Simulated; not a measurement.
SiRu:
```
SiRu
1.0
    4.66383     0.00000     0.00000
    0.00000     4.66383     0.00000
    0.00000     0.00000     4.66383
Si Ru
4 4
Cartesian
  0.75536   1.57656   3.08727
  1.57656   3.08727   0.75536
  3.08727   0.75536   1.57656
  3.90847   3.90847   3.90847
  4.05414   2.94160   1.72222
  2.94160   1.72222   4.05414
  1.72222   4.05414   2.94160
  0.60969   0.60969   0.60969
```

x, y and z are the axes in which the lattice vectors are written.

### Question
Give the high-frequency dielectric tensor and the Born effective charge tensors of the independent atoms from DFPT, plane-wave PAW LDA.

### Answer

ε∞:
```
48.6  0.00  0.00
0.00  48.6  0.00
0.00  0.00  48.6
```
Z* of atom 1 (Si), rows: field, columns: displacement, in e:
```
 4.34  -0.35  -0.24
 0.24   4.34  -0.35
 0.35   0.24   4.34
```
Z* of atom 5 (Ru), rows: field, columns: displacement, in e:
```
-4.34  -0.62   0.22
-0.22  -4.34  -0.62
 0.62  -0.22  -4.34
```

Space group P2_13. The cell was relaxed with LDA under the symmetry of its start; phonons on a q-mesh show no instability. No spin polarisation was allowed. Spin–orbit coupling is left out wherever it is not named.

Potentials: the later of the program's two PAW sets.
